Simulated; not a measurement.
**HfOF2 and its competing phases**

Method: DFT PBE, scalar-relativistic, plane waves, PAW. All cells share a 420 eV cutoff and Γ-centred k meshes spaced at most about 0.3 Å⁻¹ (2π included). No spin polarisation.

Formation energies are uncorrected and refer to the elements' standard structures at the same level (F₂, O₂ as molecules).

These are static total energies at zero pressure. Spin–orbit coupling, which can matter for Hf, is left out.

The competitors are the elements and 2 reference phases of this chemical system (from databases or known types: HfF4, HfO2), relaxed at the same level; other known phases may be missing.

The candidate was reached from: TiOF2 type (P4/mmm).

```
Hf O F
1.0
     4.19223    0.00000    0.00000
     0.00000    4.19223    0.00000
     0.00000    0.00000    3.96822
Hf O F
1 1 2
Direct
  0.00000 0.00000 0.00000
  0.00000 0.00000 0.50000
  0.50000 0.00000 0.00000
  0.00000 0.50000 0.00000
```

The lowest competing mixture at this composition:

```
phase      space group             source  share of atoms  ΔE_f (eV/atom)
 HfF4    C2/c (No. 15)  Materials Project          0.6250          -3.710
 HfO2  P2_1/c (No. 14)  Materials Project          0.3750          -3.461
```

Question: What are the hull's energy here, the candidate's formation energy and its margin?

Answer: The hull lies at -3.617 eV/atom, the weighted sum of the last column. The candidate has -3.531 eV/atom, which is 86 meV/atom above it. The candidate matches no cell in the subsets of the Crystallography Open Database and the Materials Project at hand. Checks: imaginary modes on a 2×2×2 q mesh (to 72i cm⁻¹). So it is a saddle point, neither stable nor metastable.
